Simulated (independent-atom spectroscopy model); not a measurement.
# X-ray reflectivity of ZrO₂ / Fe / PbS / GaP / GaAs

Simulated: specular X-ray reflectivity by Parratt recursion with Névot-Croce roughness and Henke factors; no beam divergence or background; θ is the grazing angle of incidence, not 2θ. Photon energy 8047.8 eV; layers from the top.

| layer | density (g/cm³) | thickness (nm) | roughness of its top (nm) |
| --- | --- | --- | --- |
| ZrO₂ | 5.51 | 14.3 | 0.49 |
| Fe | 7.51 | 14.9 | 0.19 |
| PbS | 6.62 | 26.5 | 0.59 |
| GaP | 3.53 | 4.59 | 0.76 |
| GaAs | 5.32 | substrate | 0.49 |

```csv
θ (°),log₁₀ R
0.07,-0.01
0.09,-0.01
0.11,-0.01
0.13,-0.02
0.15,-0.02
0.17,-0.02
0.19,-0.03
0.21,-0.03
0.23,-0.04
0.25,-0.04
0.27,-0.05
0.29,-0.07
0.31,-0.10
0.33,-0.16
0.35,-0.36
0.37,-1.10
0.39,-1.59
0.41,-1.07
0.43,-1.00
0.45,-1.13
0.47,-1.53
0.49,-1.40
0.51,-1.50
0.53,-1.95
0.55,-2.01
0.57,-2.51
0.59,-3.00
0.61,-2.11
0.63,-2.17
0.65,-2.35
0.67,-2.13
0.69,-2.20
0.71,-2.57
0.73,-2.40
0.75,-2.24
0.77,-2.42
0.79,-2.77
0.81,-2.92
0.83,-3.26
0.85,-4.23
```

The reflectivity stays below one half from 0.35° on. Away from its ends the grid shows 5 minima deeper than 0.02 in log₁₀ R, and log₁₀ R is -4.2 at 0.85°. Above the critical angle this step would barely resolve the fastest fringes.
